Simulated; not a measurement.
Relaxed-ion elastic tensor of BeO (wurtzite, P6_3mc) in GPa (Voigt order), the unnamed program at the LDA level (PAW); density 3.12 g/cm³, 6.66 Å³ per atom.

```
 463   134  95.8   0.0   0.0   0.0
 134   463  95.8   0.0   0.0   0.0
95.8  95.8   506   0.0   0.0   0.0
 0.0   0.0   0.0   145   0.0   0.0
 0.0   0.0   0.0   0.0   145   0.0
 0.0   0.0   0.0   0.0   0.0   164
```

**Question.** Is the crystal mechanically stable?

**Answer.** Yes: the smallest eigenvalue of C is 145 GPa.

**Question.** Work out the Voigt, Reuss and Hill averages.

**Answer.** K_V = 232, K_R = 232, K_H = 232; G_V = 164, G_R = 162, G_H = 163 GPa.

**Question.** Give Young's modulus, Poisson's ratio, Pugh's ratio and the universal anisotropy index.

**Answer.** E = 9KG/(3K + G) = 396 GPa; ν = 0.21; K/G = 1.42 (brittle by the Pugh limit of 1.75); A_U = 5G_V/G_R + K_V/K_R − 6 = 0.08.

**Question.** Estimate the sound speeds and the Debye temperature.

**Answer.** v_l = √((K + 4G/3)/ρ) = 12000 m/s, v_t = √(G/ρ) = 7230 m/s, mean 8000 m/s; Θ = (h/k)(3n/4πV)^(1/3) v_m = 1270 K.

**Question.** Solve the Christoffel equation for the three sound speeds along x, y, z.

**Answer.** Eigenvalues of C_ijkl n_j n_l equal ρv² (piezoelectric stiffening left out). In km/s, slowest first: x 6.81, 7.26, 12.18; y 6.81, 7.26, 12.18; z 6.81, 6.81, 12.74.

**Question.** How much does each axis shrink under pressure?

**Answer.** Linear compressibilities β_i = Σ_j S_ij (j = 1 to 3): x 1.4, y 1.4, z 1.4 per TPa.

The cell was relaxed with LDA under the symmetry of its start; phonons on a q-mesh show no instability.

Potentials: the earlier of the program's two PAW sets. The files were generated under PBE; for other functionals the program regenerates the frozen cores, and for LDA and PBEsol the local potential too.
